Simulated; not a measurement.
A starting guess for RuW:

```yaml
crystal:
  lattice:
    - [1.54141, -4.68696, 0.00000]
    - [1.54141, 4.68696, 0.00000]
    - [0.00000, 0.00000, 3.86862]
  atoms:
    - { symbol: W, position: [0.63900, 0.36100, 0.25000] }
    - { symbol: Ru, position: [0.91800, 0.08200, 0.25000] }
    - { symbol: W, position: [0.36100, 0.63900, 0.75000] }
    - { symbol: Ru, position: [0.08200, 0.91800, 0.75000] }
```

### Question
What pressure and largest force component does plane-wave PAW PBEsol find here?

### Answer
36.4 GPa and 2.82 eV/Å.

### Question
Cell and atoms are relaxed under the start's symmetry. What changes?

### Answer
The volume grows by 5.1 % and the energy changes by -433 meV/atom; space group Cmcm. Structure at the end of this first relaxation, on a coarse k-mesh:
```yaml
crystal:
  lattice:
    - [1.37553, -4.97886, 0.00000]
    - [1.37553, 4.97886, 0.00000]
    - [0.00000, 0.00000, 4.28860]
  atoms:
    - { symbol: W, position: [0.67155, 0.32845, 0.25000] }
    - { symbol: Ru, position: [0.93166, 0.06834, 0.25000] }
    - { symbol: W, position: [0.32845, 0.67155, 0.75000] }
    - { symbol: Ru, position: [0.06834, 0.93166, 0.75000] }
```

The start of the workflow was typed in or built on a structure type; neither database checked (COD, Materials Project) lists it. Whether it is the stable phase at ambient conditions was not checked. The cell was relaxed with PBEsol under the symmetry of its start; its stability against distortions is not shown here. The run is not spin-polarised. Its formation energy is positive at this level, so the cell may be metastable or incomplete. Spin–orbit coupling is left out wherever it is not named.

Potentials: the later of the program's two PAW sets.
